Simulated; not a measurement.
SiGeO$_{3}$:
```cif
data_GeO3Si
_chemical_formula_sum 'Si1 Ge1 O3'
_space_group_name_H-M_alt 'P4mm'
_space_group_IT_number 99
_space_group_name_Hall 'P 4 -2'
_cell_length_a 3.40845
_cell_length_b 3.40845
_cell_length_c 4.40450
_cell_angle_alpha 90.000
_cell_angle_beta 90.000
_cell_angle_gamma 90.000
loop_
_atom_site_label
_atom_site_type_symbol
_atom_site_symmetry_multiplicity
_atom_site_Wyckoff_symbol
_atom_site_fract_x
_atom_site_fract_y
_atom_site_fract_z
_atom_site_occupancy
Si1 Si 1 b 0.50000 0.50000 0.60396 1
Ge1 Ge 1 a 0.00000 0.00000 0.15277 1
O1 O 2 c 0.00000 0.50000 0.48271 1
O2 O 1 b 0.50000 0.50000 0.96804 1
```

Relaxed with r²SCAN+D4. r²SCAN+D4 (plane waves, PAW) gives a gap of 2.27 eV.

Question: What gap does HSE06 give on the same cell (PAW)?

Answer: 2.91 eV, 0.64 eV more. The hybrid was solved on a coarser mesh and at special points; the gap given is the minimum over both.

Cost on shared cores: the r²SCAN+D4 run (SCF on a 8×8×6 mesh, then bands and DOS) roughly 80 core-seconds, the HSE06 run (SCF on 5×5×4, then a few points) very roughly 50 core-seconds; the tasks are unlike.

The start of the workflow was typed in or built on a structure type; neither database checked (COD, Materials Project) lists it. Its standing as an ambient phase is unchecked. The r²SCAN+D4 relaxation kept the symmetry of its start; whether a distortion lowers the energy is not shown. Spin–orbit coupling is left out wherever it is not named.

Potentials: the earlier of the program's two PAW sets. The files were generated under PBE; for other functionals the program regenerates the frozen cores, and for LDA and PBEsol the local potential too.
